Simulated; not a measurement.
SmCo5, first-principles data

SmCo5:
```yaml
crystal:
  lattice:
    - [4.86244, 0.00000, 0.00000]
    - [-2.43122, 4.21100, 0.00000]
    - [0.00000, 0.00000, 3.90118]
  atoms:
    - { symbol: Sm, position: [0.00000, 0.00000, 0.00000] }
    - { symbol: Co, position: [0.33333, 0.66667, 0.00000] }
    - { symbol: Co, position: [0.66667, 0.33333, 0.00000] }
    - { symbol: Co, position: [0.50000, 0.00000, 0.50000] }
    - { symbol: Co, position: [0.50000, 0.50000, 0.50000] }
    - { symbol: Co, position: [0.00000, 0.50000, 0.50000] }
```
The run is spin-polarised; directions of the spins, atom by atom: ↓ ↑ ↑ ↑ ↑ ↑.

Space group P6/mmm (No. 191); conventional cell a = 4.862 Å, b = 4.862 Å, c = 3.901 Å, α = 90.00°, β = 90.00°, γ = 120.00°.

Method: PBEsol (plane waves, PAW). Geometry: relaxed at this level of theory. Other levels are named where they apply.

Cell and energy:

Volume per atom: 13.31 Å³
Density: 9.25 g/cm³

Electronic structure:

- Electronic character = metallic (no gap)
- Density of states at the Fermi level = 2.3 states/eV per atom (mean over ±0.08 eV)

Magnetism:

Magnetic order: ferrimagnetic
Net spin moment: 0.28 μB per atom (orbital moments are left out; that of Sm is large and opposes its spin, so the real magnetisation is much larger and the total Sm moment doesn't oppose Co as its spin does)

The first step of the workflow began from a Materials Project structure, measured or hypothetical; the Crystallography Open Database files this formula in space group No. 191, but the cells were not matched. Whether it is the stable phase at ambient conditions was not checked. The cell was relaxed with PBEsol under the symmetry of its start, which this spin order keeps; whether a distortion lowers the energy is not shown. Spin order of the final state: ferrimagnetic, chosen from 4 collinear starts compared on coarse meshes (ties went to the first, and starts can fall back to one state), not a proven ground state. The 4f shell is in the valence, and the state reached may lie above the lowest one. No Hubbard U is applied. Axis ratios of metals converge slowly with the k-mesh, so a and c are less sure than the volume. Scalar-relativistic: spin–orbit coupling is off unless named, which matters more the heavier the elements.

Potentials: the later of the program's two PAW sets.
